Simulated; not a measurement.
Data:

Starting cell, TiS₂ (CdI2 type):

```xyz
6
Lattice="6.7212 0.0000 0.0000 -1.6803 2.9104 0.0000 0.0000 0.0000 5.5224" Properties=species:S:1:pos:R:3 pbc="T T T"
Ti     0.0000     0.0000     0.0000
Ti     3.3606     0.0000     0.0000
S      0.0000     1.9402     1.4279
S      3.3606     1.9402     1.4279
S      1.6803     0.9701     4.0945
S      5.0409     0.9701     4.0945
```

In each cell atom 3 (S, nearest neighbour Ti at 2.409 Å; its periodic images, 3.4 Å or more away, move with it) moves by s·(0.000, 0.000, 1.000) (along Cartesian z), the rest being held.

The numbers are results of PBE-D3(BJ) (plane waves to 420 eV, PAW, scalar-relativistic), not measurements. k mesh 13×13×7 (Γ-centred), Fermi-Dirac smearing 0.05 eV. The energy includes the smearing's −TS. With partly filled bands, energies and forces of such displacements shift with the k mesh and the smearing. At this level the bands of TiS2 touch or barely overlap. TiS2 is run without spin polarisation. TiS2 was relaxed with its symmetry unable to fall. ΔE is measured from the undisplaced structure.

The scan covers s from -0.240 to 0.240 Å in 11 points.

Task: Is the energy the same for displacements of ±0.240 Å, and if not, which side lies higher?

Result: Not even: the negative side lies higher at ±0.240 Å. With its periodic images moving along, the atom's site symmetry in this cell is m.

Task: What is the force constant k = d²E/ds² of this move at s = 0?

Result: 10.2 eV/Å².

(A displaced cell: forces are minus the slopes of the energy, force constants its curvatures, and phonons follow from these.)
